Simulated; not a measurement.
The relaxed structure here is a generated cell of Pt: the first start was made by placing the elements on the sites of a structure type, and the end was not matched to a known phase here, so it may be hypothetical. Known forms of Pt include space group No. 225.

The end point of a relaxation of Pt. These are PBE (plane waves to 420 eV, PAW, scalar-relativistic) values and carry that method's errors.

```cif
data_Pt
_chemical_formula_sum 'Pt1'
_space_group_name_H-M_alt 'P 1'
_space_group_IT_number 1
_cell_length_a 2.76600
_cell_length_b 2.76600
_cell_length_c 2.76600
_cell_angle_alpha 104.179
_cell_angle_beta 104.179
_cell_angle_gamma 120.671
loop_
_space_group_symop_operation_xyz
  'x, y, z'
loop_
_atom_site_label
_atom_site_type_symbol
_atom_site_fract_x
_atom_site_fract_y
_atom_site_fract_z
_atom_site_occupancy
Pt1 Pt 0.00000 0.00000 0.00000 1
```

Question: Find the space group and the Wyckoff positions (tolerance 0.01 Å).

Answer: Space group I4/mmm (No. 139); a = b = 3.399 Å, c = 2.738 Å, α = β = γ = 90.00°

```csv
atom,site,symmetry,x,y,z
Pt,2a,4/mmm,0.0000,0.0000,0.0000
```

This is the AFLOW prototype A_tI2_139_a (A_a).

Question: Give the shortest distances between elements (the closest pairs, up to four, under 3.6 Å).

Answer: Pt–Pt 2.74 Å.

| Item | Value |
|---|---|
| Volume per atom | 15.82 Å³ |
| Density | 20.48 g/cm³ |
| Band gap | zero (metallic) |
| Density of states at the Fermi level | about 1.1 states/eV/atom (0.05 eV Fermi–Dirac broadening, 22×22×22 k-mesh) |

No spin polarisation in the result.

It was reached from a disturbed copy of a P6/mmm (No. 191) cell, against which it lies -0.14 eV/atom.
